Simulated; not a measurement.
SiO2, seifertite (α-PbO2 type, space group Pbcn)

```
SiO2
1.0
    4.08149     0.00000     0.00000
    0.00000     5.04073     0.00000
    0.00000     0.00000     4.49591
Si O
4 8
Cartesian
  0.00000   3.28702   1.12398
  2.04075   4.27407   3.37193
  2.04075   0.76666   1.12398
  0.00000   1.75371   3.37193
  3.13630   1.92983   0.36040
  2.98594   0.59054   2.60836
  2.98594   4.45019   0.36040
  3.13630   3.11090   2.60836
  0.94519   3.11090   4.13551
  1.09556   4.45019   1.88756
  1.09556   0.59054   4.13551
  0.94519   1.92983   1.88756
```

A phonon eigenvector at Γ is frozen into this cell: atom i moves by Q times the vector below, so Q is the largest atomic displacement, in Å. The cell is held.

```tsv
atom	x	y	z
Si1	0.000	-0.193	0.000
Si2	0.000	0.193	0.000
Si3	0.000	-0.193	0.000
Si4	0.000	0.193	0.000
O5	-0.180	0.502	0.846
O6	0.180	-0.502	0.846
O7	0.180	0.502	0.846
O8	-0.180	-0.502	0.846
O9	0.180	-0.502	-0.846
O10	-0.180	0.502	-0.846
O11	-0.180	-0.502	-0.846
O12	0.180	0.502	-0.846
```

Method: PBEsol (plane waves to 420 eV, PAW, scalar-relativistic). k mesh 7×5×6 (Γ-centred), Fermi-Dirac smearing 0.05 eV. E stands for the smeared free energy. Seifertite is a high-pressure phase of silica, with six-coordinated Si; here it is relaxed at zero pressure. SiO2 was relaxed with its symmetry unable to fall. The relaxation of SiO2 began in Pca2_1 and ended in this group. The zero of ΔE is the undisplaced structure.

```tsv
Q (Å)	ΔE (meV/cell)
-0.180	2521
-0.150	withheld
-0.120	1099
-0.090	612
-0.060	270
-0.030	67
0.000	0
0.030	66
0.060	261
0.090	582
0.120	1027
0.150	1593
0.180	2277
```

Q: Fit a polynomial form (powers 2, 3, 4) to the given rows and predict ΔE at Q = -0.150.

A: Least squares on the 12 given rows: ΔE = (73640)·Q² + (-20890)·Q³ + (12480)·Q⁴, in meV/cell with Q in Å; root-mean-square residual 0.2 meV/cell. At -0.150 the fit gives 1734 meV/cell; the calculation gives 1733 meV/cell, so the interpolation is off by 1 (+0.1 %). The quadratic term alone would give 1657 meV/cell.

(A displaced cell: forces are minus the slopes of the energy, force constants its curvatures, and phonons follow from these.)
